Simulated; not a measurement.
A starting guess for HfS2:

```yaml
crystal:
  lattice:
    - [0.00000, 3.03299, 3.03299]
    - [3.03299, 0.00000, 3.03299]
    - [3.03299, 3.03299, 0.00000]
  atoms:
    - { symbol: Hf, position: [0.00000, 0.00000, 0.00000] }
    - { symbol: S, position: [0.25000, 0.25000, 0.25000] }
    - { symbol: S, position: [0.75000, 0.75000, 0.75000] }
```

**Question.** What pressure does plane-wave PAW PBEsol find here?

**Answer.** 5.7 GPa.

**Question.** Cell and atoms are relaxed under the start's symmetry. What changes?

**Answer.** The volume grows by 4.5 % and the energy changes by -14 meV/atom; space group Fm-3m. Structure at the end of this first relaxation, on a coarse k-mesh:
```yaml
crystal:
  lattice:
    - [0.00000, 3.07802, 3.07802]
    - [3.07802, 0.00000, 3.07802]
    - [3.07802, 3.07802, 0.00000]
  atoms:
    - { symbol: Hf, position: [0.00000, 0.00000, 0.00000] }
    - { symbol: S, position: [0.25000, 0.25000, 0.25000] }
    - { symbol: S, position: [0.75000, 0.75000, 0.75000] }
```

A made-up cell: these elements were put on the sites of a structure type; neither database checked (COD, Materials Project) lists it. Its standing as an ambient phase is unchecked. The PBEsol relaxation kept the symmetry of its start; whether a distortion lowers the energy is not shown. The run is not spin-polarised. Spin–orbit coupling is left out wherever it is not named.

Potentials: the later of the program's two PAW sets.
